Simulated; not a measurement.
Total density of states per atom from r²SCAN+D4 (plane waves, PAW), in 0.25 eV bins, energy from the Fermi level:

```
E (eV) | states/eV/atom
    -7.85 | #### 0.17
    -7.60 | #### 0.18
    -7.35 | ####### 0.32
    -7.10 | # 0.06
    -6.85 | # 0.07
    -6.60 | ## 0.08
    -6.35 | ## 0.11
    -6.10 |  0.01
    -5.85 |  0.00
    -5.60 |  0.00
    -5.35 | ##### 0.24
    -5.10 | ######### 0.43
    -4.85 | ####### 0.33
    -4.60 | ############## 0.68
    -4.35 | ############# 0.62
    -4.10 | ################ 0.76
    -3.85 | ############ 0.59
    -3.60 | ############ 0.58
    -3.35 | ############### 0.69
    -3.10 | ############# 0.60
    -2.85 | ############# 0.63
    -2.60 | ############### 0.73
    -2.35 | ############## 0.65
    -2.10 | ############################## 1.42
    -1.85 | ############ 0.55
    -1.60 | ################# 0.80
    -1.35 | ######## 0.37
    -1.10 | #### 0.19
    -0.85 | ##### 0.24
    -0.60 | ## 0.11
    -0.35 | ## 0.08
    -0.10 | ### 0.16
     0.15 | #### 0.20
     0.40 | ##### 0.24
     0.65 | ######### 0.43
     0.90 | ###### 0.28
     1.15 | #### 0.21
     1.40 | ############ 0.58
     1.65 | ########## 0.48
     1.90 | ################## 0.84
     2.15 | ############ 0.59
     2.40 | ########### 0.52
     2.65 | ########### 0.50
     2.90 | ############### 0.70
     3.15 | ######################## 1.15
     3.40 | ################## 0.85
     3.65 | ############## 0.67
     3.90 | ############# 0.63
     4.15 | ############## 0.67
     4.40 | ############# 0.61
```

Which compound is it?
A. ScAs4Ge2, MA2Z4 (octahedral core, outer Z over the far inner Z)-type layer
B. HfMo2C2O2, ordered double-metal MXene-type layer
C. HfAs4Ge2, MA2Z4 (octahedral core, outer Z over the far inner Z)-type layer
D. TaAs4Si2, MA2Z4 (prismatic core, outer Z over the empty site)-type layer

C, HfAs4Ge2, MA2Z4 (octahedral core, outer Z over the far inner Z)-type layer

Space group P-3m1 (MA2Z4 (octahedral core, outer Z over the far inner Z)-type). The layer was typed in or built on a layer type; whether it exists free-standing was not checked. The r²SCAN+D4 relaxation kept the symmetry of its start; whether a distortion lowers the energy is not shown. The run is not spin-polarised. Spin–orbit coupling is left out wherever it is not named.

Potentials: the later of the program's two PAW sets.
